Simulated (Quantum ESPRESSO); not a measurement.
# SiPF3O3: input and log of a self-consistent run

A calculation, not a measurement. The program is pw.x of Quantum ESPRESSO 7.5 (plane-wave density functional theory). The cell is made up: 8 atoms on a quartz lattice with one site empty, with randomly drawn elements, strain and displacements, not relaxed. PseudoDojo standard norm-conserving files (v0.5 for PBE, v0.4.1 for LDA and PBEsol) set the functional; there is no spin polarisation, spin-orbit coupling or dispersion term, and the masses in the input are unused placeholders.

Input:

```
&control calculation='scf', pseudo_dir='./dojo.nc.sr.pbe.v0_5.standard.upf', outdir='./o', disk_io='medium', tprnfor=.true., tstress=.true. /
&system ibrav=0, nat=8, ntyp=4, nbnd=30, ecutwfc=84.00895049, nosym=.true., tot_charge=0,
 occupations='smearing', smearing='fd', degauss=0.0018374661
/
&electrons conv_thr=7.350e-09, electron_maxstep=60, /
ATOMIC_SPECIES
F 1.0 F.upf
O 1.0 O.upf
P 1.0 P.upf
Si 1.0 Si.upf
CELL_PARAMETERS angstrom
5.1427 0.0 0.0
-2.5713 4.4537 0.0
0.0 0.0 5.8455
ATOMIC_POSITIONS angstrom
Si 2.6076 -0.0056 3.94
P -1.332 2.154 1.954
F 1.4822 1.2309 4.6283
O 3.3687 0.6575 2.7751
O 2.8833 2.5529 0.6697
F 0.3177 1.9292 1.3122
O -1.3201 3.3046 3.2391
F 0.7097 3.8291 5.2132
K_POINTS automatic
5 5 4 1 1 1
```

The log is shortened where brackets say so; the opening notice, blank lines, dates and the lines on written files are dropped, and the path of the files is cut. It prints rydbergs, bohrs and kilobars, and counts compression as positive stress. With no partly filled state, the Fermi energy that it prints is only some level between the filled and the empty states on the mesh, and need not lie in the true gap.

```
     Program PWSCF v.7.5
     Parallel version (MPI & OpenMP), running on       1 processor cores
     Number of MPI processes:                 1
     Threads/MPI process:                     1
     [start-up lines left out]
     bravais-lattice index     =            0
     lattice parameter (alat)  =       9.7183  a.u.
     unit-cell volume          =     903.5047 (a.u.)^3
     number of atoms/cell      =            8
     number of atomic types    =            4
     number of electrons       =        48.00
     number of Kohn-Sham states=           30
     kinetic-energy cutoff     =      84.0090  Ry
     charge density cutoff     =     336.0358  Ry
     scf convergence threshold =      7.3E-09
     mixing beta               =       0.7000
     number of iterations used =            8  plain     mixing
     Exchange-correlation= PBE
                           (   1   4   3   4   0   0   0)
     [axes and pseudopotential details left out]
   Cartesian axes
     site n.     atom                  positions (alat units)
         1        Si     tau(   1) = (   0.5070488  -0.0010889   0.7661345  )
         2        P      tau(   2) = (  -0.2590079   0.4188461   0.3799561  )
         3        F      tau(   3) = (   0.2882144   0.2393490   0.8999747  )
         4        O      tau(   4) = (   0.6550450   0.1278511   0.5396193  )
         5        O      tau(   5) = (   0.5606588   0.4964124   0.1302234  )
         6        F      tau(   6) = (   0.0617769   0.3751337   0.2551578  )
         7        O      tau(   7) = (  -0.2566940   0.6425807   0.6298442  )
         8        F      tau(   8) = (   0.1380014   0.7445700   1.0137088  )
     number of k points=    50  Fermi-Dirac smearing, width (Ry)=  0.0018
                       cart. coord. in units 2pi/alat
        k(    1) = (   0.1000000   0.1732043   0.1099713), wk =   0.0400000
        k(    2) = (   0.1000000   0.1732043   0.3299140), wk =   0.0400000
     [further k points left out]
     Dense  grid:    93905 G-vectors     FFT dimensions: (  60,  60,  72)
     Estimated max dynamical RAM per process >     118.87 MB
     Initial potential from superposition of free atoms
     starting charge      47.9992, renormalised to      48.0000
     Starting wfcs are   32 randomized atomic wfcs
     total cpu time spent up to now is       11.2 secs
     per-process dynamical memory:    92.3 Mb
     Self-consistent Calculation
     iteration #  1     ecut=    84.01 Ry     beta= 0.70
     Davidson diagonalization with overlap
     ethr =  1.00E-02,  avg # of iterations =  3.0
     total cpu time spent up to now is       49.5 secs
     total energy              =    -268.88366311 Ry
     estimated scf accuracy    <       1.75999867 Ry
     iteration #  2     ecut=    84.01 Ry     beta= 0.70
     Davidson diagonalization with overlap
     ethr =  3.67E-03,  avg # of iterations =  2.6
     total cpu time spent up to now is       83.9 secs
     total energy              =    -268.81370737 Ry
     estimated scf accuracy    <       4.19131358 Ry
     iteration #  3     ecut=    84.01 Ry     beta= 0.70
     Davidson diagonalization with overlap
     ethr =  3.67E-03,  avg # of iterations =  2.0
     total cpu time spent up to now is      114.0 secs
     total energy              =    -269.65923518 Ry
     estimated scf accuracy    <       0.51424576 Ry
     iteration #  4     ecut=    84.01 Ry     beta= 0.70
     Davidson diagonalization with overlap
     ethr =  1.07E-03,  avg # of iterations =  1.8
     total cpu time spent up to now is      139.7 secs
     total energy              =    -269.70662355 Ry
     estimated scf accuracy    <       0.04137195 Ry
     iteration #  5     ecut=    84.01 Ry     beta= 0.70
     Davidson diagonalization with overlap
     ethr =  8.62E-05,  avg # of iterations =  3.6
     total cpu time spent up to now is      172.9 secs
     total energy              =    -269.71502465 Ry
     estimated scf accuracy    <       0.00488217 Ry
     [iterations 6 to 8 left out]
     iteration #  9     ecut=    84.01 Ry     beta= 0.70
     Davidson diagonalization with overlap
     ethr =  1.25E-07,  avg # of iterations =  2.0
     total cpu time spent up to now is      268.5 secs
     total energy              =    -269.71589879 Ry
     estimated scf accuracy    <       0.00000299 Ry
     iteration # 10     ecut=    84.01 Ry     beta= 0.70
     Davidson diagonalization with overlap
     ethr =  6.22E-09,  avg # of iterations =  2.2
     total cpu time spent up to now is      293.9 secs
     total energy              =    -269.71589954 Ry
     estimated scf accuracy    <       0.00000037 Ry
     iteration # 11     ecut=    84.01 Ry     beta= 0.70
     Davidson diagonalization with overlap
     ethr =  7.73E-10,  avg # of iterations =  2.3
     total cpu time spent up to now is      321.1 secs
     total energy              =    -269.71589957 Ry
     estimated scf accuracy    <       0.00000015 Ry
     iteration # 12     ecut=    84.01 Ry     beta= 0.70
     Davidson diagonalization with overlap
     ethr =  3.13E-10,  avg # of iterations =  2.0
     total cpu time spent up to now is      345.4 secs
     total energy              =    -269.71589958 Ry
     estimated scf accuracy    <       0.00000002 Ry
     iteration # 13     ecut=    84.01 Ry     beta= 0.70
     Davidson diagonalization with overlap
     ethr =  3.21E-11,  avg # of iterations =  2.0
     total cpu time spent up to now is      370.3 secs
     End of self-consistent calculation
          k = 0.1000 0.1732 0.1100 ( 11746 PWs)   bands (ev):
   -23.7964 -22.5398 -21.3190 -19.9747 -18.3469 -16.6353 -10.2014  -7.4413
    -6.3818  -5.9470  -5.0396  -4.5490  -4.1230  -3.9741  -3.5768  -3.1945
    -3.0029  -2.7903  -2.4989  -2.1262  -1.9461  -1.7793  -0.3369  -0.2147
     2.7782   5.1376   6.2765   6.9245   7.2605   7.9900
     [levels at the other k points left out]
     the Fermi energy is     1.3690 ev
!    total energy              =    -269.71589959 Ry
     estimated scf accuracy    <          1.4E-09 Ry
     smearing contrib. (-TS)   =       0.00000000 Ry
     internal energy E=F+TS    =    -269.71589959 Ry
     The total energy is F=E-TS. E is the sum of the following terms:
     one-electron contribution =    -158.74991358 Ry
     hartree contribution      =     101.44527343 Ry
     xc contribution           =     -65.05776334 Ry
     ewald contribution        =    -147.35349610 Ry
     convergence has been achieved in  13 iterations
     Forces acting on atoms (cartesian axes, Ry/au):
     atom    1 type  4   force =    -0.25656004    0.02441464    0.10389685
     atom    2 type  3   force =    -0.04003748    0.07968187   -0.11972239
     atom    3 type  1   force =     0.09023299   -0.11571423   -0.07387872
     atom    4 type  2   force =     0.10367355    0.11870937   -0.12527467
     atom    5 type  2   force =     0.14438221   -0.07009275    0.21295640
     atom    6 type  1   force =    -0.14364823    0.00363652    0.09126492
     atom    7 type  2   force =     0.09668579   -0.04345861   -0.05815587
     atom    8 type  1   force =     0.00527122    0.00282318   -0.03108653
     Total force =     0.531725     Total SCF correction =     0.000082
     Computing stress (Cartesian axis) and pressure
          total   stress  (Ry/bohr**3)                   (kbar)     P=     -158.32
  -0.00108408   0.00015579  -0.00020011         -159.47       22.92      -29.44
   0.00015579  -0.00103815  -0.00026021           22.92     -152.72      -38.28
  -0.00020011  -0.00026021  -0.00110644          -29.44      -38.28     -162.76
     init_run     :     10.60s CPU     11.11s WALL (       1 calls)
     electrons    :    350.11s CPU    359.03s WALL (       1 calls)
     forces       :      4.03s CPU      4.10s WALL (       1 calls)
     stress       :     14.59s CPU     14.69s WALL (       1 calls)
     [timing details left out]
     PWSCF        :   6m19.59s CPU   6m29.40s WALL
     JOB DONE.
```

In other units: free energy -3669.672 eV for the cell, pressure -15.83 GPa, largest force component 6.596 eV/Å. A rerun of this cell at 1437 eV and a 7 x 7 x 6 mesh moved values by no more than 0.003 eV in energy, 0.02 GPa in stress and 0.002 eV/Å in force.